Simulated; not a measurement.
An input for a plane-wave PAW code:

```yaml
crystal:
  lattice:
    - [-2.2578730688, 2.2578730688, 5.0292852677]
    - [2.2578730688, -2.2578730688, 5.0292852677]
    - [2.2578730688, 2.2578730688, -5.0292852677]
  atoms:
    - { symbol: Ra, position: [0.0, 0.0, 0.0] }
    - { symbol: Mn, position: [0.5, 0.5, 0.0], spin: 3.5 }
    - { symbol: Mn, position: [0.75, 0.25, 0.5], spin: 3.5 }
    - { symbol: Mn, position: [0.25, 0.75, 0.5], spin: 3.5 }
basis:
  ecutwfc: 600
  ecutrho_ratio: 5
kpoints:
  mp_grid: { grid: [6, 6, 6] }
hamiltonian:
  xc: pbesol
scf:
  occupations: { method: gaussian, width: 0.05 }
output:
  forces: true
  stress: true
  eigenvalues: true
  populations: true
magnetization:
  spin_polarized: true
```

The structure was built from a prototype; whether the compound forms in it isn't claimed.

Problem. Predict the main results.

Solution. Pressure -6.3 GPa, gap on the mesh zero (metallic), site spin moments Mn 3.78, 3.95 μB (PBEsol, scalar-relativistic).

Output, machine lines left out:

```
Pseudopotentials: kind: paw
Pseudopotential: Ra, paw, valence charge 20, recommended cutoff 540 eV (normal), Ra.paw
Pseudopotential: Mn, paw, valence charge 15, recommended cutoff 420 eV (normal), Mn.paw
Crystal: 4 atoms, lattice volume = 102.557 Å³
Basis set: ecut = 600 eV, 3437 PW (Γ), exchange–correlation on 108×108×108 points (8 copies of the dense FFT grid, shifted against one another)
Bands: 46, of which v1, the nominal top of the filled ones, is band 33 counted from 1 (32 counted from 0)
Symmetry: 16 space group operations
Space group: I4/mmm (ITA 139), of the structure as read, at distance tolerance 4.7e-5 Å
Magnetic group: BNS 139.531 (UNI 1191), of the structure as read, at distance tolerance 4.7e-5 Å
k-points: 30 of 216
Initial density: superposition of atomic densities (chi_scale 0.1, normalization cell, long waves kept (reshape's long-wave potential 0.00 eV rms))
Starting moments: Σ|m| = 10.5 μB on 3 of 4 sites
Initial wavefunctions: pseudopotential atomic-orbital guess
Functional: x = pbesol(κ = 0.804, μ = 0.12346), c = pbesol(β = 0.046)
```

```
SCF iter   1: F=—  HF=-26786.392468 eV  |F-HF|=—  |Δ(HF+E_count)|=         —  Δρ=5.80e-2 (↑1.38e-2 ↓5.80e-2)  dr2=3.69e0  dr2_m=1.09e0  M=11.874 μB ∫|m|=12.161 μB
Mixer restart at iter 1: flushing history
SCF iter   2: F=—  HF=-26785.569052 eV  |F-HF|=—  |Δ(HF+E_count)|=   8.23e-1  Δρ=3.73e-2 (↑2.99e-2 ↓3.73e-2)  dr2=8.19e-1  dr2_m=1.02e0  M=12.034 μB ∫|m|=12.367 μB
SCF iter   3: F=—  HF=-26785.843066 eV  |F-HF|=—  |Δ(HF+E_count)|=   2.74e-1  Δρ=1.23e-2 (↑1.23e-2 ↓8.72e-3)  dr2=1.48e-1  dr2_m=9.11e-2  M=11.948 μB ∫|m|=12.340 μB
SCF iter   4: F=—  HF=-26786.053797 eV  |F-HF|=—  |Δ(HF+E_count)|=   2.11e-1  Δρ=4.73e-3 (↑4.14e-3 ↓4.73e-3)  dr2=7.22e-2  dr2_m=9.13e-4  M=11.793 μB ∫|m|=12.240 μB
SCF iter   5: F=—  HF=-26786.090682 eV  |F-HF|=—  |Δ(HF+E_count)|=   3.69e-2  Δρ=1.36e-3 (↑7.39e-4 ↓1.36e-3)  dr2=3.02e-3  dr2_m=3.94e-4  M=11.619 μB ∫|m|=12.104 μB
SCF iter   6: F=—  HF=-26786.093011 eV  |F-HF|=—  |Δ(HF+E_count)|=   2.33e-3  Δρ=1.41e-3 (↑1.41e-3 ↓6.74e-4)  dr2=2.09e-3  dr2_m=4.71e-4  M=11.594 μB ∫|m|=12.090 μB
SCF iter   7: F=—  HF=-26786.092786 eV  |F-HF|=—  |Δ(HF+E_count)|=   2.25e-4  Δρ=3.46e-4 (↑2.31e-4 ↓3.46e-4)  dr2=3.31e-4  dr2_m=1.94e-5  M=11.581 μB ∫|m|=12.081 μB
SCF iter   8: F=—  HF=-26786.092780 eV  |F-HF|=—  |Δ(HF+E_count)|=   6.35e-6  Δρ=2.43e-4 (↑1.62e-4 ↓2.43e-4)  dr2=9.03e-5  dr2_m=2.09e-5  M=11.577 μB ∫|m|=12.078 μB
SCF iter   9: F=—  HF=-26786.092790 eV  |F-HF|=—  |Δ(HF+E_count)|=   9.85e-6  Δρ=6.22e-5 (↑4.18e-5 ↓6.22e-5)  dr2=9.93e-6  dr2_m=1.21e-6  M=11.577 μB ∫|m|=12.078 μB
SCF iter  10: F=—  HF=-26786.092790 eV  |F-HF|=—  |Δ(HF+E_count)|=   2.77e-7  Δρ=1.21e-5 (↑1.21e-5 ↓1.05e-5)  dr2=1.88e-7  dr2_m=7.81e-8  M=11.576 μB ∫|m|=12.077 μB
SCF iter  11: F=—  HF=-26786.092790 eV  |F-HF|=—  |Δ(HF+E_count)|=   3.78e-8  Δρ=1.07e-5 (↑5.33e-6 ↓1.07e-5)  dr2=2.55e-7  dr2_m=1.15e-8  M=11.576 μB ∫|m|=12.077 μB
SCF iter  12: F=—  HF=-26786.092790 eV  |F-HF|=—  |Δ(HF+E_count)|=   2.91e-8  Δρ=1.19e-6 (↑7.81e-7 ↓1.19e-6)  dr2=1.06e-9  dr2_m=6.31e-10  M=11.576 μB ∫|m|=12.078 μB
SCF iter  13: F=-26786.092790 eV  HF=-26786.092790 eV  |F-HF|=6.51e-9  |Δ(HF+E_count)|=  8.26e-10  Δρ=1.68e-6 (↑6.43e-7 ↓1.68e-6)  dr2=7.24e-9  dr2_m=4.09e-10  M=11.576 μB ∫|m|=12.078 μB
```

```
SCF 1 converged in 13 iterations: F = -26786.092790 eV  dr2 = 7.24e-9
SCF converged after 13 iterations
Magnetization: 11.5763 μB (38.2882 up, 26.7118 down)
Absolute magnetization: 12.0784 μB (∫|ρ↑−ρ↓|, with the PAW one-centre terms)
Per-site moments (μB) at R_I (Å): [(-0.02681, 1.31716), (3.78051, 1.31716), (3.95139, 1.31716), (3.95139, 1.31716)]
Free energy (F): -26786.092790 eV
E sigma→0 (E₀):  -26786.089255 eV
Entropy (-TS):   -0.007070 eV (-1.768 meV/atom)
Fermi energy:    10.974211 eV
--- Forces (eV/Å), atoms counted from 1 ---
  atom   1  Ra     0.00000000     0.00000000     0.00000000
  atom   2  Mn     0.00000000     0.00000000     0.00000000
  atom   3  Mn     0.00000000     0.00000000     0.00000000
  atom   4  Mn     0.00000000     0.00000000     0.00000000
--- Stress (GPa, compression-positive) ---
       -5.417039       0.000000       0.000000
        0.000000      -5.417039       0.000000
        0.000000       0.000000      -8.016463
  P = ⅓ Tr σ = -6.2835 GPa (-62.835 kbar)
--- Löwdin populations: 4 sites ---
  site symbol       q [e]    m [muB]
     0     Ra     18.9006    -0.0542
     1     Mn     14.9944     3.9269
     2     Mn     14.8329     4.0428
     3     Mn     14.8329     4.0428
```

It took of the order of 40 core-seconds on a shared host.

Total energies depend on the potentials used, so only differences within one code and one set of settings carry meaning.

These numbers lack spin–orbit coupling. Site moments are of spin, integrated over atomic spheres. Only parallel moments were tried, so the real magnetic order may be another. The k-mesh is coarse, so small energy differences aren't converged.
